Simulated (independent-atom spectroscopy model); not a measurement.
X-ray reflectivity of In / Rh / CeO₂ / SrTiO₃

Calculated: specular X-ray reflectivity by Parratt recursion with Névot-Croce roughness and Henke factors; no beam divergence or background; θ is the grazing angle of incidence, not 2θ. Photon energy 8047.8 eV; layers from the top.

| layer | density (g/cm³) | thickness (nm) | roughness of its top (nm) |
| --- | --- | --- | --- |
| In | 6.93 | 3.41 | 0.73 |
| Rh | 11.37 | 39.7 | 0.74 |
| CeO₂ | 6.87 | 9.64 | 0.68 |
| SrTiO₃ | 5.12 | substrate | 0.54 |

(θ (°), log₁₀ R): (0.070, -0.02), (0.090, -0.02), (0.110, -0.02), (0.130, -0.03), (0.150, -0.03), (0.170, -0.04), (0.190, -0.05), (0.210, -0.05), (0.230, -0.06), (0.250, -0.06), (0.270, -0.07), (0.290, -0.08), (0.310, -0.09), (0.330, -0.10), (0.350, -0.12), (0.370, -0.14), (0.390, -0.16), (0.410, -0.20), (0.430, -0.26), (0.450, -0.39), (0.470, -0.67), (0.490, -0.96), (0.510, -1.30), (0.530, -1.35), (0.550, -1.85), (0.570, -1.96), (0.590, -1.87), (0.610, -2.50), (0.630, -2.98), (0.650, -2.43), (0.670, -2.74), (0.690, -4.05), (0.710, -3.20), (0.730, -3.23), (0.750, -4.07), (0.770, -3.45), (0.790, -3.13), (0.810, -3.32), (0.830, -4.26), (0.850, -3.50), (0.870, -2.98), (0.890, -2.95), (0.910, -3.39), (0.930, -3.86), (0.950, -3.06), (0.970, -2.85), (0.990, -3.08), (1.010, -3.82), (1.030, -3.38), (1.050, -2.98), (1.070, -3.02), (1.090, -3.43), (1.110, -3.75), (1.130, -3.32), (1.150, -3.17), (1.170, -3.30), (1.190, -3.61), (1.210, -3.74), (1.230, -3.56), (1.250, -3.44)

The reflectivity stays below one half from 0.45° on. Away from its ends the grid shows 9 minima deeper than 0.02 in log₁₀ R, and log₁₀ R is -3.4 at 1.25°.
